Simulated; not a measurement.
Zr3N4 (space group Fd-3m)

```
Zr3N4
1.0
    0.00000     4.54152     4.54152
    4.54152     0.00000     4.54152
    4.54152     4.54152     0.00000
Zr N
6 8
Direct
  0.12500   0.12500   0.62500
  0.12500   0.62500   0.12500
  0.12500   0.12500   0.12500
  0.62500   0.12500   0.12500
  0.75000   0.75000   0.75000
  0.50000   0.50000   0.50000
  0.36706   0.36706   0.89882
  0.88294   0.35118   0.88294
  0.36706   0.36706   0.36706
  0.35118   0.88294   0.88294
  0.36706   0.89882   0.36706
  0.88294   0.88294   0.35118
  0.89882   0.36706   0.36706
  0.88294   0.88294   0.88294
```

The slice is a {100} plane (indices of the conventional cell) through the point (0.367, 0.899, 0.367) (fractional), spanned by u = [100] and v = [0 1 -1] in vectors of this cell: u (6.42 Å) and v (6.42 Å, at 90° to u). It covers one period; positions are fractions (u, v).

The numbers are results of PBEsol (plane waves to 420 eV, PAW, scalar-relativistic), not measurements. k mesh 5×5×5. Inside the PAW spheres the values are not all-electron values, and peaks at nuclei hang on which shells count as valence. This structure of Zr3N4 comes from the Materials Project and wasn't matched to a measured cell, so whether it has been observed is unchecked; the measured ambient cells at hand have space group No. 220. Zr3N4 is run without spin polarisation. Zr3N4 was relaxed with its symmetry unable to fall.

Around which element is the density of the highest valence band (whole band, smooth part) largest on this plane?

N. Mean over a disc round each atom, of radius 0.45 times the shortest bond: N 0.044, Zr 0.005 e/Å³.

Predict the map of the density of the highest valence band (whole band, smooth part) on the slice.


| v \ u | 0.00 | 0.09 | 0.19 | 0.28 | 0.38 | 0.47 | 0.56 | 0.66 | 0.75 | 0.84 | 0.94 |
|---|---|---|---|---|---|---|---|---|---|---|---|
| 0.94 | 0.046 | 0.042 | 0.005 | 0.002 | 0.021 | 0.037 | 0.048 | 0.011 | 0.002 | 0.012 | 0.060 |
| 0.84 | 0.010 | 0.007 | 0.001 | 0.001 | 0.004 | 0.007 | 0.007 | 0.003 | 0.000 | 0.003 | 0.008 |
| 0.75 | 0.003 | 0.001 | 0.000 | 0.000 | 0.001 | 0.003 | 0.002 | 0.000 | 0.000 | 0.000 | 0.002 |
| 0.66 | 0.006 | 0.004 | 0.001 | 0.000 | 0.002 | 0.005 | 0.004 | 0.001 | 0.000 | 0.001 | 0.005 |
| 0.56 | 0.035 | 0.023 | 0.004 | 0.002 | 0.013 | 0.024 | 0.025 | 0.007 | 0.001 | 0.007 | 0.032 |
| 0.47 | 0.002 | 0.076 | 0.008 | 0.004 | 0.036 | 0.064 | 0.098 | 0.017 | 0.002 | 0.018 | 0.101 |
| 0.38 | 0.034 | 0.023 | 0.003 | 0.002 | 0.015 | 0.045 | 0.037 | 0.008 | 0.002 | 0.007 | 0.032 |
| 0.28 | 0.003 | 0.001 | 0.006 | 0.010 | 0.002 | 0.003 | 0.003 | 0.003 | 0.012 | 0.003 | 0.002 |
| 0.19 | 0.003 | 0.001 | 0.006 | 0.010 | 0.002 | 0.003 | 0.003 | 0.003 | 0.012 | 0.003 | 0.002 |
| 0.09 | 0.033 | 0.023 | 0.003 | 0.002 | 0.015 | 0.044 | 0.037 | 0.008 | 0.002 | 0.007 | 0.032 |
| 0.00 | 0.002 | 0.076 | 0.008 | 0.004 | 0.036 | 0.064 | 0.099 | 0.017 | 0.002 | 0.018 | 0.101 |

Values: density of the highest valence band (whole band, smooth part) in e/Å³.
